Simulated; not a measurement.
# PbO2: field gradients at two levels of theory

Cell: a structure deposited in the COD, whose atoms a relaxation with PBE at fixed cell left in place.

Space group P4_2/mnm (No. 136); a = 4.9578, c = 3.3878 Å.

```
site  Wyckoff  site symmetry       x       y       z
  Pb       2a           m.mm  0.0000  0.0000  0.0000
   O       4f           m.2m  0.3067  0.3067  0.0000
```

One atom of each set is listed.

First run. Method: Kohn–Sham DFT, PBE, plane waves and PAW, scalar-relativistic, 420 eV cutoff, Γ-centred 5×5×7 k-points, Fermi–Dirac smearing 0.02 eV.

```csv
site,V_zz (10²¹ V/m²),η
Pb,13.38,0.49
O,-12.65,0.20
```

Second run. The same atoms and settings, except that the functional is r2SCAN and the cutoff is 500 eV.

(1) What does the second run give?

Answers

(1) 

| site | V_zz | η | change of V_zz |
| --- | --- | --- | --- |
| Pb | 13.27 | 0.49 | -0.11 |
| O | -12.56 | 0.19 | +0.09 |

The largest change of V_zz is on Pb, from 13.38 to 13.27. In per cent, |V_zz| changes by -1 on Pb, -1 on O (all sites that start above 0.5).

Spin–orbit coupling is left out, which by the program's warning shifts gradients at and beside heavy atoms such as Pb by some per cent, and by up to a factor of two.
For the first run: At this cell the PBE pressure is 9 GPa, so with PBE the cell would grow if it were relaxed. With a gap of 0.13 eV under a smearing of 0.02 eV the band edges are partly filled, so small gradients can hang on the smearing and the k-mesh.
For the second run: With a gap of 0.14 eV under a smearing of 0.02 eV the band edges are partly filled, so small gradients can hang on the smearing and the k-mesh.

Timing: of two timed runs behind this (inputs of 6 atoms), the shorter took 8.7 s of wall time and the longer 15 s, on one thread of Arm Neoverse V2. Launch command: `dft run input.yaml --threads 1 --pin off --max-ram 3072MiB --backend cpu --events-out ev --progress --plain --runs-dir out`. The hosts were shared, and the program was a development build.
